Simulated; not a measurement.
CaTiO3 (cubic perovskite)

```
CELL_PARAMETERS angstrom
      3.84097     0.00000     0.00000
      0.00000     3.84097     0.00000
      0.00000     0.00000     3.84097
ATOMIC_POSITIONS crystal
  Ca 0.00000 0.00000 0.00000
  Ti 0.50000 0.50000 0.50000
  O  0.00000 0.50000 0.50000
  O  0.50000 0.50000 0.00000
  O  0.50000 0.00000 0.50000
```

Calculation: PBEsol (plane waves to 420 eV, PAW, scalar-relativistic). Harmonic phonons by density-functional perturbation theory on a 6×6×6 k mesh, in cm⁻¹; i marks imaginary ones, q is in fractions of the reciprocal vectors of the cell shown, and the three acoustic modes at Γ are left out. The non-analytic (LO-TO) term is not included, so polar modes at Γ have their transverse values. The program warned that its band solver left a few bands short of their tolerance. CaTiO3 is run without spin polarisation. CaTiO3 was relaxed with its symmetry unable to fall. This is a high-temperature form of CaTiO3.

Is the structure dynamically stable at Γ, X = (0.5, 0.0, 0.0), M = (0.5, 0.5, 0.0), R = (0.5, 0.5, 0.5)?

Unstable at this level: the lowest mode is 208i cm⁻¹ at R = (0.5, 0.5, 0.5).

Predict the phonon wavenumbers at Γ, X = (0.5, 0.0, 0.0), M = (0.5, 0.5, 0.0), R = (0.5, 0.5, 0.5).


| q | wavenumbers (cm⁻¹) |
|---|---|
| Γ | 145i (×3), 147 (×3), 171 (×3), 586 (×3) |
| X = (0.5, 0.0, 0.0) | 43 (×2), 82 (×2), 127 (×2), 200, 209, 262, 284 (×2), 528, 564 (×2), 809 |
| M = (0.5, 0.5, 0.0) | 197i, 18 (×2), 76, 127, 234 (×2), 280 (×2), 438, 494 (×2), 541, 572, 853 |
| R = (0.5, 0.5, 0.5) | 208i (×3), 95 (×3), 424 (×3), 445 (×3), 543 (×2), 888 |
